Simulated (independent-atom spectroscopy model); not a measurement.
Simulated: angle-resolved photoelectron peak ratio of a uniform film on a substrate, with effective attenuation lengths from TPP-2M inelastic mean free paths (nominal band gaps) corrected for elastic scattering by the single-scattering albedo, Dirac-Hartree-Slater cross sections, magic-angle geometry in the dipole approximation. Angles are from the surface normal. Film GaP (3.75 g/cm³) on Si (2.33 g/cm³), photon energy 9251.7 eV, peaks P 1s (film) and Si 1s (substrate).

Attenuation lengths: 11.0 nm for the film peak in the film, 11.4 nm for the substrate peak in the film and 12.1 nm in the substrate.

Problem. The model is R = R∞·[1 − exp(−d/(L_f cos θ))]/exp(−d/(L_s cos θ)), with L_f and L_s the lengths of the film and substrate peaks in the film, and R∞ = 0.5335 the ratio of the two bulk signals. How thick is the film?

| emission angle (°) | film/substrate ratio |
| --- | --- |
| 0 | 0.530 |
| 10 | 0.541 |
| 20 | 0.577 |
| 30 | 0.647 |
| 40 | 0.775 |
| 45 | 0.875 |
| 50 | 1.02 |
| 55 | 1.23 |

Solution. d = 7.7 nm. At normal emission 1 − exp(−d/L_f) = 0.505 and exp(−d/L_s) = 0.508, which gives R ≈ 0.530.
